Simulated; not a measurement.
Task: AlN (rock salt, Fm-3m) is relaxed with PBEsol (plane waves, PAW). What lattice parameters of the conventional cell result?

Result: a = 4.045 Å.

Task: Is it a metal or does it have a gap at this level?

Result: A gap of 4.55 eV, indirect.

This is a known high-pressure phase of the composition, computed here at zero pressure and temperature. The PBEsol relaxation kept the symmetry of its start; phonons on a q-mesh show no instability. The volume moved by -16 % from the start of the relaxation.

Potentials: the earlier of the program's two PAW sets. The files were generated under PBE; for other functionals the program regenerates the frozen cores, and for LDA and PBEsol the local potential too.
